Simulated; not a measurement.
Relaxed-ion elastic tensor of MgCu$_{3}$H (anti-perovskite, Pm-3m) in GPa (Voigt order), DFT-PBEsol with PAW potentials; density 6.64 g/cm³, 10.80 Å³ per atom.

```
 148   102   102   0.0   0.0   0.0
 102   148   102   0.0   0.0   0.0
 102   102   148   0.0   0.0   0.0
 0.0   0.0   0.0  69.1   0.0   0.0
 0.0   0.0   0.0   0.0  69.1   0.0
 0.0   0.0   0.0   0.0   0.0  69.1
```

Is the crystal mechanically stable?

Yes: the smallest eigenvalue of C is 46.6 GPa.

Work out the Voigt, Reuss and Hill averages.

K_V = 117, K_R = 117, K_H = 117; G_V = 50.8, G_R = 38.7, G_H = 44.7 GPa.

Give Young's modulus, Poisson's ratio, Pugh's ratio and the universal anisotropy index.

E = 9KG/(3K + G) = 119 GPa; ν = 0.33; K/G = 2.62 (ductile by the Pugh limit of 1.75); A_U = 5G_V/G_R + K_V/K_R − 6 = 1.56.

Estimate the sound speeds and the Debye temperature.

v_l = √((K + 4G/3)/ρ) = 5160 m/s, v_t = √(G/ρ) = 2600 m/s, mean 2910 m/s; Θ = (h/k)(3n/4πV)^(1/3) v_m = 392 K.

Give the Zener ratio and Young's modulus along [100], [110] and [111].

A = 2C44/(C11 − C12) = 2.96; 1/E = S11 − 2(S11 − S12 − S44/2)Γ with Γ = 0, 1/4, 1/3 gives 65.6, 123, 173 GPa.

The start of the workflow was typed in or built on a structure type; neither database checked (COD, Materials Project) lists it. Whether it is the stable phase at ambient conditions was not checked. The PBEsol relaxation kept the symmetry of its start; whether a distortion lowers the energy is not shown. The run is not spin-polarised. As this level gives no gap, shear constants depend on the k-mesh and smearing (Fermi–Dirac, 0.1 eV here).

Potentials: the earlier of the program's two PAW sets. The files were generated under PBE; for other functionals the program regenerates the frozen cores, and for LDA and PBEsol the local potential too.
